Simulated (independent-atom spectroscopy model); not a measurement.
Line intensities are computed for a thin foil, without absorption or detector efficiency. Only a fixed set of main lines is modelled (Kα, Kβ; from Sc Lℓ, Lη, Lα, Lβ1-4,6,15, Lγ1-3; from Gd Mα and Mβ, which are rough), and Siegbahn partners within 80 eV are merged at their weighted mean. Lines under 0.5 % are left out. Conditions: 120 keV beam, spectrum up to 20 keV.

Question: Which composition gives this spectrum?

```
energy (keV)  relative intensity
       0.743                 4.6
       0.760                 1.2
       0.851                62.1
       0.868                17.1
       0.884                 5.6
       0.907                 2.0
       0.940                 3.3
       1.012               100.0
       1.035                38.9
       1.107                 5.2
       3.690                21.9
       4.013                 2.7
       5.843                10.0
       6.438                0.66
       6.457                 4.4
       6.571                0.95
       6.844                 1.7
       7.472                60.6
       7.484                0.76
       8.265                 8.2
       8.631                84.5
       9.572                11.6
```

In this model the signal per atom, relative to the largest, is 0.931 for the peak at 0.851, 1.00 for the peak at 1.012, 0.984 for the peak at 3.690, 0.900 for the peak at 5.843.

A. Ca₂Eu₃Zn₁₈Ni₈
B. Ca₂Eu₂Zn₉Ni₁₂
C. Ca₂Eu₃Zn₇Ni₄
D. Ca₂EuZn₉Ni₆

Answer: D. Assignments: 0.743 Ni Lℓ, 0.760 Ni Lη, 0.851 Ni Lα1,2, 0.868 Ni Lβ1, 0.884 Zn Lℓ, 0.907 Zn Lη, 0.940 Ni Lβ3,4, 1.012 Zn Lα1,2, 1.035 Zn Lβ1, 1.107 Zn Lβ3,4, 3.690 Ca Kα1,2, 4.013 Ca Kβ1,3, 5.843 Eu Lα1,2, 6.438 Eu Lβ4, 6.457 Eu Lβ1, 6.571 Eu Lβ3, 6.844 Eu Lβ2,15, 7.472 Ni Kα1,2, 7.484 Eu Lγ1, 8.265 Ni Kβ1,3, 8.631 Zn Kα1,2, 9.572 Zn Kβ1,3. Intensity over signal per atom gives Ni 62.1/0.931 ≈ 67, Zn 100.0/1.00 ≈ 100, Ca 21.9/0.984 ≈ 22, Eu 10.0/0.900 ≈ 11, in the ratio 6 : 9 : 2 : 1.
